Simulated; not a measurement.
TaSeS:
```
CELL_PARAMETERS angstrom
      3.43044     0.00000     0.00000
     -1.71522     2.97085     0.00000
      0.00000     0.00000     6.18919
ATOMIC_POSITIONS crystal
  Ta 0.00000 0.00000 0.01055
  Se 0.66667 0.33333 0.74054
  S  0.33333 0.66667 0.24891
```

Relaxed with r²SCAN+D4. Special points in fractions of this cell's reciprocal vectors: Γ (0.000, 0.000, 0.000); M (0.500, 0.000, 0.000); K (0.333, 0.333, 0.000); A (0.000, 0.000, 0.500); L (0.500, 0.000, 0.500); H (0.333, 0.333, 0.500).

Question: List the band energies nearest the Fermi level at these points for plane-wave PAW r²SCAN+D4 with spin–orbit coupling.

Answer: In eV from the Fermi level; about four levels below and three above (degenerate sets whole), none deeper than 8.9 eV; points with the same levels are listed once.

```
k                    below                above
-  -----------------------  -------------------
Γ  -0.36 -0.36 -0.06 -0.06  0.16 0.16 0.36 0.36
M  -2.09 -2.09 -0.85 -0.85  2.33 2.33 3.02 3.02
K  -3.81 -3.71 -3.48 -3.38       1.37 1.38 1.71
A  -0.76 -0.76 -0.50 -0.50  0.09 0.09 0.14 0.14
L  -1.79 -1.79 -1.20 -1.20  2.33 2.33 2.99 2.99
H  -3.71 -3.67 -3.66 -3.62       1.19 1.23 1.29
```

Space group P3m1. The workflow started from a Materials Project entry (that database holds measured and hypothetical structures alike); the Crystallography Open Database copy checked does not list it. With Se and S taken as one species the cell has the higher symmetry P-3m1, so it may be an ordered model of a mixed-site phase. Its standing as an ambient phase is unchecked. The cell was relaxed with r²SCAN+D4 under the symmetry of its start; its stability against distortions is not shown here. The run is not spin-polarised. With an odd number of electrons in the cell and no spin polarisation, the count alone makes it a metal.

Potentials: the later of the program's two PAW sets.
